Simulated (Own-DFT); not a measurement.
# How strain changes the stress of 4H SiC, 72 atoms (C36Si36)

All numbers below are calculated, not measured. They come from Own-DFT, an in-house plane-wave density functional program, since retired, whose code no person has reviewed. Each row is one single-point run on a periodic cell that was not relaxed, without spin or spin-orbit coupling.

Settings of every run: PBE; PseudoDojo norm-conserving scalar-relativistic files; cutoff 42 hartree; 4 x 4 x 3 k mesh centred on Gamma; Fermi-Dirac smearing of 0.1 eV.

Known limits: forces on such cells passed a denser k mesh, each cell not checked; stress not checked against mesh or cutoff.

Unstrained cell vectors in Å: (9.248, 0.000, 0.000); (-4.624, 8.009, 0.000); (0.000, 0.000, 10.068). The unstrained cell has measured lattice constants (interpolated for alloys), not those of this functional. That, the random moves and any unrelaxed bonds set the pressure at no strain. Each run strains this cell uniformly, with the atoms carried along. Every atom was also moved at random, by a Gaussian of width 0.05 Å on each axis. Strain is the symmetric tensor, in per cent. Stress is positive in tension, and the pressure is minus a third of its trace.

| run | e_xx (%) | e_yy (%) | e_zz (%) | e_yz (%) | e_xz (%) | e_xy (%) | s_xx (GPa) | s_yy (GPa) | s_zz (GPa) | s_yz (GPa) | s_xz (GPa) | s_xy (GPa) | P (GPa) | E (meV/atom) |
|---|---|---|---|---|---|---|---|---|---|---|---|---|---|---|
| 1 | 1.91 | 1.98 | 0.47 | -0.85 | 1.05 | -0.87 | 6.57 | 5.51 | -0.85 | -2.74 | 2.52 | -4.62 | -3.74 | 25.7 |
| 2 | 0.35 | -1.84 | 1.31 | -0.93 | -0.63 | 0.16 | -3.25 | -15.26 | 1.25 | -3.01 | -2.93 | 0.05 | 5.75 | 12.8 |
| 3 | 0.40 | -0.34 | -1.72 | -1.14 | 1.75 | 1.46 | -3.49 | -7.18 | -18.19 | -4.54 | 6.33 | 6.93 | 9.62 | 32.3 |
| 4 | -0.22 | -1.98 | 1.77 | -0.12 | 1.14 | 1.98 | -6.53 | -18.75 | 2.48 | 0.47 | 4.54 | 10.08 | 7.60 | 54.8 |
| 5 | -1.21 | -1.55 | 1.32 | -0.49 | -0.10 | 1.56 | -12.40 | -13.55 | -0.39 | -2.34 | 0.43 | 7.87 | 8.78 | 27.1 |
| 6 | -0.70 | -0.89 | 1.82 | 0.82 | 1.99 | -1.70 | -9.58 | -9.68 | 2.99 | 2.36 | 7.14 | -7.56 | 5.42 | 42.5 |
| 7 | -0.97 | 0.42 | 1.13 | -0.78 | 1.66 | 1.15 | -11.33 | -3.63 | 1.43 | -2.75 | 5.98 | 5.88 | 4.51 | 29.7 |
| 8 | -0.06 | -1.52 | 1.99 | 1.12 | 0.32 | 0.35 | -4.72 | -13.54 | 4.14 | 4.90 | 0.93 | 1.64 | 4.71 | 19.4 |
| 9 | -0.95 | 1.04 | 0.19 | 1.67 | -1.93 | -0.55 | -11.51 | -0.58 | -2.34 | 4.96 | -7.24 | -1.94 | 4.81 | 24.8 |
| 10 | 1.54 | -1.43 | -0.09 | 0.07 | -1.30 | 1.30 | 0.83 | -11.07 | -6.22 | 0.87 | -5.18 | 6.52 | 5.49 | 25.9 |
| 11 | 1.61 | 0.35 | 1.41 | 0.90 | 1.44 | -0.80 | 4.46 | -0.33 | 1.88 | 2.73 | 5.16 | -3.38 | -2.01 | 8.4 |
| 12 | 0.31 | -0.85 | -1.64 | -1.60 | -1.69 | -1.50 | -4.60 | -10.24 | -19.35 | -5.77 | -6.75 | -8.38 | 11.40 | 58.4 |
| 13 | -1.22 | 1.72 | 1.86 | 1.70 | 0.67 | -0.47 | -9.15 | 4.62 | 3.75 | 5.03 | 2.10 | -2.02 | 0.26 | 24.8 |
| 14 | 0.33 | 0.32 | -1.88 | -0.83 | 1.11 | 0.57 | -3.01 | -1.48 | -21.03 | -2.96 | 3.71 | 1.49 | 8.51 | 24.8 |
| 15 | -1.88 | -1.32 | 0.66 | 1.85 | 1.50 | -0.28 | -16.92 | -13.58 | -4.69 | 6.51 | 3.59 | 0.38 | 11.73 | 46.7 |
| 16 | 0.94 | -0.61 | -0.24 | -0.24 | -0.98 | -1.39 | 0.24 | -7.24 | -6.27 | -2.03 | -3.13 | -6.22 | 4.42 | 0.0 |
| 17 | 1.77 | -0.39 | -0.94 | -1.17 | 1.52 | 1.78 | ? | ? | ? | ? | ? | ? | ? | ? |

E is the free energy for each atom above the lowest run shown.

## Worked fit

Each stress component was fitted by least squares to a constant and the strains of the runs shown, as fractions, with shears doubled. Shear strains stay in the fit of a normal stress only where such slopes are resolved. The slopes, in GPa:

```
stress,at no strain,per e_xx,per e_yy,per e_zz,scatter
s_xx,-5.3,567 ± 25,54 ± 21,41 ± 21,1.01
s_yy,-5.0,64 ± 31,560 ± 27,-3 ± 26,1.28
s_zz,-6.9,63 ± 41,71 ± 35,649 ± 35,1.69
```

Each shear stress against twice its own strain: yz 177 ± 10, xz 177 ± 8, xy 243 ± 8 GPa. These are stiffnesses along x, y and z of the frame in which the cell vectors are given, which need not be the crystal's axes. The atoms are held to the strained lattice; where symmetry lets them move under strain, relaxing them would lower some slopes. The table should be nearly symmetric about its diagonal, and what it lacks of that shows the noise. A ninth of its sum, 229 ± 7 GPa, estimates the bulk modulus near the mean pressure of these runs, 5.5 GPa, so it lies above the value at zero pressure.

## Withheld run

Question: what normal stresses and pressure should run 17 give?

The fit gives s_xx = 4.1, s_yy = -6.0, s_zz = -12.2 and P = 4.7 GPa. The calculation gave 2.58, -6.34, -11.22 and P = 4.99 GPa.
